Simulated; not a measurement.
Data:

CoCl2:
```xyz
3
Lattice="1.7673 1.0203 5.7843 -1.7673 1.0203 5.7843 0.0000 -2.0407 5.7843" Properties=species:S:1:pos:R:3 pbc="T T T"
Co     0.0000     0.0000     0.0000
Cl     0.0000     0.0000    12.8898
Cl     0.0000     0.0000     4.4631
```
The run is spin-polarised, in the one order tried: ferromagnetic.

This is the r²SCAN+D4-relaxed structure.

### Question
All from the unnamed program at the r²SCAN+D4 level (PAW), unless another level is named. Predict the Bader charges.

### Answer
Co +1.23, Cl -0.61 e.

Space group R-3m. The first step of the workflow began from a Materials Project structure, measured or hypothetical; the Crystallography Open Database files this formula in space group No. 166, but the cells were not matched. Its standing as an ambient phase is unchecked. The r²SCAN+D4 relaxation kept the symmetry of its start; its stability against distortions is not shown here. The final state is ferromagnetic, the only order run, not a proven ground state. The cell computed holds one magnetic atom, so no antiferromagnetic order was within reach. Other orbital occupations within this spin state were not tried. No Hubbard U is applied.

Potentials: the later of the program's two PAW sets.
